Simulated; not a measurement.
## What DFT gives for SrYb

```
CELL_PARAMETERS angstrom
3.02853 3.02853 6.05706
6.05706 3.02853 3.02853
3.02853 6.05706 3.02853
ATOMIC_POSITIONS crystal
Yb 0.00000 0.00000 0.00000
Yb 0.50000 0.50000 0.50000
Sr 0.25000 0.25000 0.25000
Sr 0.75000 0.75000 0.75000
```

Single point with PBE, collinear spin. Cutoff 420 eV, PAW datasets, 6×6×6 Γ-centred k mesh, fermi-dirac filling (width 0.1 eV).

The state carries no moments; the state need not be the lowest.

**Formation energy.** 1.06 eV an atom against the elements' usual phases (free molecules for gases, crystals otherwise, with no correction for O₂ or N₂), so at this geometry it isn't bound against them. Relaxing would lower it.
**Charges.** Bader charges in e: Sr +0.40, Yb -0.40. In the mean Sr gives up most and Yb takes most.
**Electronic structure.** It is a metal, with about 0.83 states/eV a cell as the mean within 0.25 eV of the Fermi level, mostly Yb d (53 %) and Yb f (19 %).
**Stress.** The pressure is 14.3 GPa (compression positive), so with the atoms held at these fractions the cell would first expand.
**Contacts.** Yb–Sr at 3.03 Å: least valence density 0.12 e/Å³ and ELF 0.04 there. These are pseudo-fields; inside the PAW spheres they differ from the all-electron ones.

Origin: a known structure type with other elements, at an estimated volume, so it need not be a known compound. Caveats: the input typed no starting moments; f levels without a U or exact exchange are poorly placed.

Cost: the run behind this (4 atoms in its input) took 42 s of wall time on one thread (processor not recorded). The program was a development build.
